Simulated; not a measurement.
**A table of calculated ¹³⁷Ba parameters**

Computed with an electronic-structure code: DFT, PBE, plane waves and PAW, scalar-relativistic, 420 eV cutoff. Q = 236.0 mb (Pyykkö 2018), I = 3/2. The cells come from the COD and the Materials Project (computed, not necessarily observed phases), with the atoms as given or relaxed (PBE, cell held). Calculated pressures reach 3 GPa in size and forces 0.5 eV/Å in them. Spin–orbit coupling is left out, which moves gradients at and beside heavy atoms (Ba, Ce, Ir, La, Ta) by some per cent and at some sites by far more. At most two sites a crystal are listed; metals, magnetic cells and gradients under 0.03 × 10²¹ V/m² (0.12 where the gap is under 1 eV) that symmetry doesn't force to zero are left out, and those under about 0.1 are uncertain even in sign.

```csv
crystal,space group,first shell of Ba,C_Q (MHz),η
Ba5Zr2N6,C2/c,"2 N at 2.63 Å, angle 114°",52.5,0.92
BaSrCeZrO6,P-1,3 O at 2.68–2.70 Å; also 6 O at 2.92–3.28 Å,?,?
Ba5Zr2N6,C2/c,5 N at 2.66–3.06 Å,89.8,0.37
Ba6LiNb2IrCl2O12,P1,"4 O at 2.53–2.79 Å, 1 Cl at 3.12 Å; also 2 O at 3.10–3.11 Å",50.9,0.26
Ba5Ge2N6,C2/c,"6 N at 2.81–3.27 Å; also 2 Ba at 3.50–3.66 Å, 1 N at 3.65 Å",64.2,0.42
Ba5Ge2N6,C2/c,6 N at 2.67–3.28 Å; also 2 Ba at 3.67 Å,-76.0,0.88
Ba6LiNb2IrCl2O12,P1,"3 O at 2.56 Å, 4 Cl at 3.23–3.65 Å",-92.9,0.08
Ba2ZnP2,Ibam,"2 Zn at 3.20 Å, 6 P at 3.30–3.46 Å",?,?
Ba3TaGa3Si2O14,P321,8 O at 2.66–2.99 Å,37.5,0.97
BaCaLaSbO6,P-1,10 O at 2.65–3.41 Å; also 2 O at 3.78–3.81 Å,-28.1,0.99
BaCl2O8,Fddd,12 O at 2.89–2.91 Å,?,?
```

Task: Estimate the withheld values.

Result: BaSrCeZrO6 (3 O at 2.68–2.70 Å; also 6 O at 2.92–3.28 Å): C_Q = -35.1 MHz, η = 0.41; Ba2ZnP2 (2 Zn at 3.20 Å, 6 P at 3.30–3.46 Å): C_Q = -32.4 MHz, η = 0.66; BaCl2O8 (12 O at 2.89–2.91 Å): C_Q = -7.39 MHz, η = 0.46.

By the number of first neighbours, |C_Q| spans 51 to 90 MHz with 5, 64 to 76 MHz with 6, 32 to 38 MHz with 8.

Where η is near 1 the sign of C_Q means little.

In Ba2ZnP2 small gradients can still move by 0.1 × 10²¹ V/m² or more with the k-mesh.

The crystals are a selection from a larger pool of database entries, not a random sample of it.

Cost: 8 timed runs behind this (inputs of 10 to 26 atoms) took 73 s to 7.8 min of wall time each (median 1.9 min), on 1 to 2 threads of various Arm Neoverse and Intel Xeon processors. Launch command of the longest: `dft run input.yaml --threads 2 --pin off --max-ram 5120MiB --backend cpu --events-out ev --progress --plain --runs-dir out`. The hosts were shared, and the program was a development build.
